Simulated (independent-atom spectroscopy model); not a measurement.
Calculated: angle-resolved photoelectron peak ratio of a uniform film on a substrate, with effective attenuation lengths from TPP-2M inelastic mean free paths (nominal band gaps) corrected for elastic scattering by the single-scattering albedo, Dirac-Hartree-Slater cross sections, magic-angle geometry in the dipole approximation. Angles are from the surface normal. Film Rh (11.28 g/cm³) on Si (2.33 g/cm³), photon energy 9251.7 eV, peaks Rh 2p3/2 (film) and Si 1s (substrate).

Attenuation lengths: 5.54 nm for the film peak in the film, 6.46 nm for the substrate peak in the film and 12.1 nm in the substrate.

Q: The model is R = R∞·[1 − exp(−d/(L_f cos θ))]/exp(−d/(L_s cos θ)), with L_f and L_s the lengths of the film and substrate peaks in the film, and R∞ = 2.507 the ratio of the two bulk signals. How thick is the film?

```
emission angle (°)  film/substrate ratio
                 0                  8.11
                10                  8.33
                20                  9.08
                30                  10.6
                40                  13.6
                45                  16.2
                50                  20.1
                55                  26.8
```

A: d = 9.0 nm. At normal emission 1 − exp(−d/L_f) = 0.803 and exp(−d/L_s) = 0.248, which gives R ≈ 8.11.
